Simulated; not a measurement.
A starting guess for HgO:

```
CELL_PARAMETERS angstrom
      3.03349     0.00000     0.00000
     -1.51674     2.62708     0.00000
      0.00000     0.00000     2.96054
ATOMIC_POSITIONS crystal
  Hg 0.00000 0.00000 0.00000
  O  0.66667 0.33333 0.50000
```

Q: What pressure does PBE (plane waves, PAW) find here?

A: 44.8 GPa.

Q: Cell and atoms are relaxed under the start's symmetry. What changes?

A: The volume grows by 27.0 % and the energy changes by -349 meV/atom; space group P-6m2. Structure at the end of this first relaxation, on a coarse k-mesh:
```
CELL_PARAMETERS angstrom
      3.35635     0.00000     0.00000
     -1.67818     2.90669     0.00000
      0.00000     0.00000     3.07121
ATOMIC_POSITIONS crystal
  Hg 0.00000 0.00000 0.00000
  O  0.66667 0.33333 0.50000
```

The cell is a constructed one: a structure type filled with these elements; neither database checked (COD, Materials Project) lists it. COD files the formula under space group No. 44, 62, so this cell is another polymorph or a model. Whether it is the stable phase at ambient conditions was not checked. The PBE relaxation kept the symmetry of its start; whether a distortion lowers the energy is not shown. Spin–orbit coupling is left out wherever it is not named.

Potentials: the later of the program's two PAW sets.
